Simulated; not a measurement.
A table of calculated ³⁹K parameters

Level of theory: DFT, r2SCAN, plane waves and PAW, scalar-relativistic, 500 eV cutoff. Q = 60.30 mb (Pyykkö 2018), I = 3/2. The cells come from the COD and the Materials Project (computed, not necessarily observed phases), with the atoms as given or relaxed (PBE, cell held). Forces reach 0.4 eV/Å in them. Spin–orbit coupling is left out, which moves gradients at and beside heavy atoms (Ir, Ta) by some per cent and at some sites by far more. At most two sites a crystal are listed; metals, magnetic cells and gradients under 0.03 × 10²¹ V/m² (0.12 where the gap is under 1 eV) that symmetry doesn't force to zero are left out, and those under about 0.1 are uncertain even in sign.

```tsv
crystal	space group	first shell of K	C_Q (MHz)	η
K6MgSb2S8	P1	4 S at 3.17–3.47 Å; also 1 K at 3.75 Å, 1 S at 3.93 Å	4.10	0.32
K3Ir2O6	R-3	6 O at 2.61–2.86 Å	4.03	0.79
K6MgSb2S8	P1	6 S at 3.20–3.50 Å	3.07	0.13
KMgH3N2	Pnma	7 N at 2.92–3.36 Å; also 2 K at 3.66 Å	?	?
K2Se2O7	C2/c	8 O at 2.73–3.14 Å; also 1 O at 3.50 Å	?	?
KClO2	Cmcm	8 O at 2.80–3.05 Å	?	?
KMgF3	Pm-3m	12 F at 2.82 Å	0	–
KTaO3	Pm-3m	12 O at 2.82 Å	0	–
KZnF3	Pm-3m	12 F at 2.86 Å	0	–
```

(1) Estimate the withheld values.

## Answers

(1) KMgH3N2 (7 N at 2.92–3.36 Å; also 2 K at 3.66 Å): C_Q = -2.93 MHz, η = 0.95; K2Se2O7 (8 O at 2.73–3.14 Å; also 1 O at 3.50 Å): C_Q = -1.37 MHz, η = 0.83; KClO2 (8 O at 2.80–3.05 Å): C_Q = 1.64 MHz, η = 0.56.

By the number of first neighbours, |C_Q| spans 3.1 to 4.0 MHz with 6, 1.4 to 1.6 MHz with 8, values near 0 MHz with 12.

Where η is near 1 the sign of C_Q means little.

In K3Ir2O6 small gradients can still move by 0.1 × 10²¹ V/m² or more with the k-mesh.

The crystals are a selection from a larger pool of database entries, not a random sample of it.

Cost: 8 timed runs behind this (inputs of 5 to 28 atoms) took 6.6 s to 7.8 min of wall time each (median 93 s), on 1 to 2 threads of various Arm Neoverse and Intel Xeon processors. Launch command of the longest: `dft run input.yaml --threads 2 --pin off --max-ram 5120MiB --backend cpu --events-out ev --progress --plain --runs-dir out`. The hosts were shared, and the program was a development build.
